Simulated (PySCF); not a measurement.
## CHS2+ (SMILES S=C=[SH+]): properties at several levels of theory

**Molecular properties.** Highest occupied level: -15.63 eV (CAM-B3LYP/def2-TZVPD, PySCF) [1]. Highest occupied level: -15.45 eV (M06-2X/def2-TZVPD, PySCF) [1]. Highest occupied level: -13.37 eV (PBE/def2-TZVPD, PySCF) [1]. Mean static polarisability: 46.0 bohr³ (CAM-B3LYP/def2-TZVPD, PySCF) [1]. Mean static polarisability: 45.8 bohr³ (M06-2X/def2-TZVPD, PySCF) [1]. Mean static polarisability: 46.1 bohr³ (PBE/def2-TZVPD, PySCF) [1]. Orbital gap: 7.50 eV (CAM-B3LYP/def2-TZVPD, PySCF) [1]. Orbital gap: 7.15 eV (M06-2X/def2-TZVPD, PySCF) [1]. Orbital gap: 3.18 eV (PBE/def2-TZVPD, PySCF) [1].

[1] gas phase, geometry B3LYP-D3(BJ)/def2-TZVP.

Read each number with its level of theory.
